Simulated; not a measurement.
Trial structure of GdTaO3, not yet relaxed:

```cif
data_structure
_symmetry_space_group_name_H-M 'Pm-3m'
_symmetry_Int_Tables_number 221
_cell_length_a 4.2263
_cell_length_b 4.2263
_cell_length_c 4.2263
_cell_angle_alpha 90.000
_cell_angle_beta 90.000
_cell_angle_gamma 90.000
_cell_volume 75.49
loop_
_atom_site_label
_atom_site_type_symbol
_atom_site_symmetry_multiplicity
_atom_site_Wyckoff_symbol
_atom_site_fract_x
_atom_site_fract_y
_atom_site_fract_z
_atom_site_occupancy
Gd1 Gd 1 a 0.00000 0.00000 0.00000 1
Ta1 Ta 1 b 0.50000 0.50000 0.50000 1
O1 O 3 c 0.00000 0.50000 0.50000 1
```

Theory: DFT PBE, scalar-relativistic, plane waves, PAW. Settings: cutoff 420 eV, Γ-centred mesh 4×4×4 on the computed 5-atom cell, Gaussian smearing of 0.10 eV; collinear spin from starting moments 7.0 0.0 0.0 0.0 0.0 μB.

Energies over the elements count from the elements' standard structures at the same level (O₂ as a molecule), with no fitted energy shifts.

Problem. How far from equilibrium is it?

Solution. The pressure is -18.3 GPa (it wants to contract), the largest force is 0.00 eV/Å (symmetry fixes the atoms), and the energy is −2.42 eV/atom against the elements. The shortest distance is 2.11 Å.

Problem. How much does it gain on relaxing, and where does it end?

Solution. Relaxing gains about 0.15 eV/atom (the start's value is from the coarse mesh, so the gain is rough) in 11 ionic steps and ends at −2.58 eV/atom on the finer mesh. The symmetry stays Pm-3m (No. 221). The end has the cubic perovskite type. The volume per atom shrinks by 12.6 %, from 15.1 to 13.2 Å³. The shortest distance goes from 2.11 Å (Ta–O) to 2.02 Å (Ta–O). Conventional cell: a = 4.041 Å. Around Gd lie 12 O at 2.86 Å and 8 Ta at 3.50 Å; around Ta lie 6 O at 2.02 Å and 8 Gd at 3.50 Å; O is surrounded by 2 Ta at 2.02 Å, 4 Gd at 2.86 Å and 8 O at 2.86 Å.

The last run used collinear spin, a 10×10×10 mesh for its 5-atom cell and Gaussian smearing of 0.10 eV. These runs have no spin–orbit coupling, which can matter for Ta. No Hubbard U is applied to the open shell of Gd. Another magnetic order may lie lower. The relaxation can't lower the symmetry of the start. A structure relaxed within its symmetry needn't be a true minimum. Another cell of GdTaO3 relaxed alike, in P4mm, lies 19 meV/atom lower, so this cell isn't the stable form at this level.

Wall times with 5 atoms in the input, where recorded: PBE single point, 25 s; PBE cell relaxation (3 runs), 78 s to 24 min each. They ran on one thread of Intel Xeon at 2.5 GHz (Skylake/Cascade Lake). Launch command: `dft run input.yaml --threads 1 --pin off --max-ram 2560MiB --backend cpu --events-out ev --progress --plain --runs-dir out`. This isn't a like-for-like benchmark. The hosts were shared with other jobs. The program was a development build.
